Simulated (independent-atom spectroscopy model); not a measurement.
Calculated for a thin film: kinematic factor at the mean atomic weight, Rutherford cross section in the laboratory frame with L'Ecuyer screening, area = atoms × cross section. Energy loss, isotope splitting and nuclear resonances are left out, resolution is ideal, and atoms about as light as the ion give no peak. Conditions: 2 MeV ⁴He ions, scattering angle 160°.

Task: Which composition gives this spectrum?

```tsv
energy (keV)	relative intensity
1229	24.8
1534	19.3
1720	100.0
```

In this model the signal per atom, relative to the largest, is 0.124 for the peak at 1229, 0.386 for the peak at 1534, 1.00 for the peak at 1720.

A. Ni₂Rh₃S₃
B. Ni₂RhS₅
C. NiRh₂S₄
D. Ni₂RhS₄

Result: C. Assignments: 1229 S, 1534 Ni, 1720 Rh. Intensity over signal per atom gives S 24.8/0.124 ≈ 200, Ni 19.3/0.386 ≈ 50, Rh 100.0/1.00 ≈ 100, in the ratio 4 : 1 : 2.
